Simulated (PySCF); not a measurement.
A molecule has these computed properties:

| Property | Value |
|---|---|
| dipole moment (PBE0/def2-TZVP, PySCF; gas phase, geometry PBE0-D3(BJ)/def2-SVP) | 2.27 D |
| dipole moment (PBE/def2-TZVP, PySCF; gas phase, geometry PBE0-D3(BJ)/def2-SVP) | 2.08 D |
| mean static polarisability (PBE0/def2-TZVP, PySCF; gas phase, geometry PBE0-D3(BJ)/def2-SVP) | 37.8 bohr³ |
| mean static polarisability (PBE/def2-TZVP, PySCF; gas phase, geometry PBE0-D3(BJ)/def2-SVP) | 39.5 bohr³ |
| dipole moment (r2SCAN/def2-TZVP, PySCF; gas phase, geometry B3LYP-D3(BJ)/def2-SVP) | 2.10 D |
| mean static polarisability (r2SCAN/def2-TZVP, PySCF; gas phase, geometry B3LYP-D3(BJ)/def2-SVP) | 38.8 bohr³ |

Problem. Which substance is it?
A) C2H6AlF cation, charge +1 (SMILES of the neutral parent [CH3][Al]([CH3])[F], multiplicity 2)
B) C5H9F (SMILES C[C@@H]1C(F)[C@H]1C)
C) C4H4F2 (SMILES F[C@@H]1C=C[C@H]1F)
D) F4Sb (SMILES [F][Sb]([F])([F])[F], multiplicity 2)

Solution. D, F4Sb (SMILES [F][Sb]([F])([F])[F], multiplicity 2). The others differ: C4H4F2 (SMILES F[C@@H]1C=C[C@H]1F) has mean static polarisability 45.1 bohr³ (PBE0/def2-TZVP, PySCF; gas phase, geometry PBE-D3(BJ)/def2-SVP) and mean static polarisability 46.6 bohr³ (PBE/def2-TZVP, PySCF; gas phase, geometry PBE-D3(BJ)/def2-SVP); the C2H6AlF cation, charge +1 (SMILES of the neutral parent [CH3][Al]([CH3])[F], multiplicity 2) has mean static polarisability 59.1 bohr³ (r2SCAN/def2-TZVP, PySCF; gas phase, geometry PBE-D3(BJ)/def2-SVP) and mean static polarisability 56.0 bohr³ (PBE/def2-TZVP, PySCF; gas phase, at a different geometry, PBE0-D3(BJ)/def2-SVP); C5H9F (SMILES C[C@@H]1C(F)[C@H]1C) has mean static polarisability 61.6 bohr³ (PBE/def2-TZVP, PySCF; gas phase, geometry B3LYP-D3(BJ)/def2-SVP) and dipole moment 1.60 D (PBE/def2-TZVP, PySCF; gas phase, geometry B3LYP-D3(BJ)/def2-SVP).
